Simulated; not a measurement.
According to DFT-r²SCAN with PAW potentials, Mg2Ga5 in the tetragonal phase (I4/mmm; Mg on 8h, Ga on 16n, Ga on 4e) relaxes to a = 8.585 Å, c = 7.052 Å. Its formation energy from the elements is -0.14 eV/atom, with no fitted shifts.

Electronic character: metallic (no gap).

The first step of the workflow began from a Materials Project structure, measured or hypothetical; the Crystallography Open Database copy checked does not list it. Whether it is the stable phase at ambient conditions was not checked. Symmetry was held in the r²SCAN relaxation; whether a distortion lowers the energy is not shown. Axis ratios of metals converge slowly with the k-mesh, so a and c are less sure than the volume. The references are the lowest solids computed at this level, not always the standard phases. Spin–orbit coupling is left out wherever it is not named.

Potentials: the earlier of the program's two PAW sets. The files were generated under PBE; for other functionals the program regenerates the frozen cores, and for LDA and PBEsol the local potential too.
